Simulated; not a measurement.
CmTlO2 (NaFeO2-type structure)

Method: PBE+U (U_eff = 4 eV on Cm 5f), scalar-relativistic; collinear spin; PAW, 420 eV, Γ-centred 8×8×8 mesh, 0.05 eV Gaussian smearing; PAW files: the program's generated set soft_2.

```cif
data_structure
_symmetry_space_group_name_H-M 'P 1'
_symmetry_Int_Tables_number 1
_cell_length_a 6.8454
_cell_length_b 6.8454
_cell_length_c 6.8454
_cell_angle_alpha 30.918
_cell_angle_beta 30.918
_cell_angle_gamma 30.918
_cell_volume 75.11
loop_
_atom_site_label
_atom_site_type_symbol
_atom_site_fract_x
_atom_site_fract_y
_atom_site_fract_z
_atom_site_occupancy
Tl1 Tl 0.50000 0.50000 0.50000 1
Cm1 Cm 0.00000 0.00000 0.00000 1
O1 O 0.27372 0.27372 0.27372 1
O2 O 0.72628 0.72628 0.72628 1
```

This is a trial structure made by placing the elements on a prototype's sites, so it needn't be the stable form.

The geometry is fixed. Moments are started on Cm in several ways. q is the propagation vector of an order in a doubled cell, in units of this cell's reciprocal vectors; doubled cells take an equivalent mesh or are counted from a ferromagnetic run in the same cell, unless said otherwise. Energies count from the first row, the state in which the cell was relaxed.

The starts:
- ferromagnetic
- no spin polarisation
- antiparallel, q = (0, 0, 1/2)
- antiparallel, q = (0, 1/2, 1/2)
- antiparallel, q = (1/2, 1/2, 1/2)

Question: Which start ends lowest?

Answer: Lowest, alike within 0.5 meV/atom: antiparallel, q = (0, 0, 1/2); antiparallel, q = (0, 1/2, 1/2).

```csv
start,largest typed moment (μB),ΔE (meV/atom),gap on the mesh (eV),P (GPa),final spin moments (μB)
ferromagnetic,7.10*,0.0,1.13,0.0,Cm 6.45
no spin polarisation,0.00,1747.6,metal,-3.8,none
"antiparallel, q = (0, 0, 1/2)",7.00*,-3.3,1.55,-0.2,"Cm 6.45, -6.45"
"antiparallel, q = (0, 1/2, 1/2)",7.00*,-3.3,1.32,-0.2,"Cm 6.45, -6.45"
"antiparallel, q = (1/2, 1/2, 1/2)",7.00*,0.0,1.45,0.0,"Cm 6.45, -6.45"
```

A star marks runs that didn't start from the typed moments alone: they went on from the state of an earlier run.

The next distinct energy lies only 3.3 meV/atom above the lowest at one geometry; relaxing each state, or a finer mesh, could change the order.

The atoms aren't at rest in: no spin polarisation (forces up to 0.33 eV/Å), so relaxing would lower that row.

The row without spin polarisation prices the pairing of the open shell's electrons, in one of several fillings that the shell can take under U, not a magnetic ordering energy.

Only orders that fit these small cells were tried, so the real crystal's order may be another.

Spin–orbit coupling is left out. Site moments are of spin, integrated over atomic spheres.

A lower state of the open shells can't be excluded.

Wall time of the runs, where recorded: PBE+U fixed-volume relaxation (4 atoms), 26 s; PBE+U single point (5 runs, 4 to 8 atoms), 8.2 to 52 s each. They ran on 2 threads of Arm Neoverse V2. Launch command: `dft run input.yaml --threads 2 --pin off --max-ram 3072MiB --backend cpu --events-out ev --progress --plain --runs-dir out`. The times give a sense of scale, and aren't a controlled comparison. The hosts were shared, and the program was a development build.
